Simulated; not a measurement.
Question: AlB$_{2}$ in space group P6/mmm (No. 191; Al on 1a, B on 2d) is relaxed with plane-wave PAW LDA. What lattice parameters of the conventional cell result?

Answer: a = 2.974 Å, c = 3.229 Å.

Question: Is it a metal or does it have a gap at this level?

Answer: No gap at this level.

The cell was relaxed with LDA under the symmetry of its start; of distortions, only those at the zone centre were tested.

Potentials: the later of the program's two PAW sets.
